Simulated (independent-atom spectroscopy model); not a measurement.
# Microprobe k-ratios of Ba₃BiIr₂O₉

Material: Ba₃BiIr₂O₉, density 8.158 g/cm³ (from a DFT-relaxed cell). k-ratios are calculated against notional pure-element standards by Monte Carlo with 8000 tracks; absorption is included, secondary fluorescence is not, and H to Be give no line. Absorption of lines under 1 keV comes from tables that are poor there, so their k-ratios are uncertain by tens of per cent; lines near an edge of the matrix are ill-defined too.

Input settings:

```yaml
task: "epma"
elements: ["Ba", "Bi", "Ir", "O"]
counts: [3, 1, 2, 9]
density: 8.158   # g/cm^3
beam_energy: 15.0   # keV
take_off_angle: 52.5   # deg
```

Beam 15 keV at normal incidence, take-off angle 52.5°.

| line | mass share (%) | k-ratio | k / mass fraction | escaping fraction | mean depth (nm) |
| --- | --- | --- | --- | --- | --- |
| Ba Lα | 35.8 | 0.328 | 0.91 | 0.90 | 190 |
| Bi Mα | 18.2 | 0.144 | 0.79 | 0.73 | 220 |
| Ir Mα | 33.4 | 0.278 | 0.83 | 0.72 | 220 |
| O Kα | 12.5 | 0.0756 | 0.60 | 0.31 | 240 |

Run: 0.78 s of CPU time on 1 thread of Intel(R) Xeon(R) Processor @ 2.60GHz (shared host), peak memory 0.87 GiB. The time includes the standards where they had not yet been cached.
